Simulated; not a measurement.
Relaxed-ion elastic tensor of GaSb in space group P-6m2 (No. 187; Ga on 1a, Sb on 1f) in GPa (Voigt order), PBEsol in a plane-wave PAW code; density 6.69 g/cm³, 23.76 Å³ per atom.

```tsv
	1	2	3	4	5	6
1	62.5	35.3	57.7	0.0	0.0	0.0
2	35.3	62.5	57.7	0.0	0.0	0.0
3	57.7	57.7	102	0.0	0.0	0.0
4	0.0	0.0	0.0	23.9	0.0	0.0
5	0.0	0.0	0.0	0.0	23.9	0.0
6	0.0	0.0	0.0	0.0	0.0	13.6
```

Q: Is the crystal mechanically stable?

A: Yes: the smallest eigenvalue of C is 13.6 GPa.

Q: Work out the Voigt, Reuss and Hill averages.

A: K_V = 58.7, K_R = 46.7, K_H = 52.7; G_V = 17.3, G_R = 14.8, G_H = 16.1 GPa.

Q: Give Young's modulus, Poisson's ratio, Pugh's ratio and the universal anisotropy index.

A: E = 9KG/(3K + G) = 43.7 GPa; ν = 0.36; K/G = 3.28 (ductile by the Pugh limit of 1.75); A_U = 5G_V/G_R + K_V/K_R − 6 = 1.12.

Q: Estimate the sound speeds and the Debye temperature.

A: v_l = √((K + 4G/3)/ρ) = 3330 m/s, v_t = √(G/ρ) = 1550 m/s, mean 1740 m/s; Θ = (h/k)(3n/4πV)^(1/3) v_m = 181 K.

Q: How much does each axis shrink under pressure?

A: Linear compressibilities β_i = Σ_j S_ij (j = 1 to 3): x 13, y 13, z -5.4 per TPa.

The cell is a constructed one: a structure type filled with these elements; neither database checked (COD, Materials Project) lists it. It is not the phase usual at ambient conditions (space group No. 216). The PBEsol relaxation kept the symmetry of its start; its stability against distortions is not shown here. As this level gives no gap, shear constants depend on the k-mesh and smearing (Fermi–Dirac, 0.1 eV here). Scalar-relativistic: spin–orbit coupling is off unless named, which matters more the heavier the elements.

Potentials: the earlier of the program's two PAW sets. The files were generated under PBE; for other functionals the program regenerates the frozen cores, and for LDA and PBEsol the local potential too.
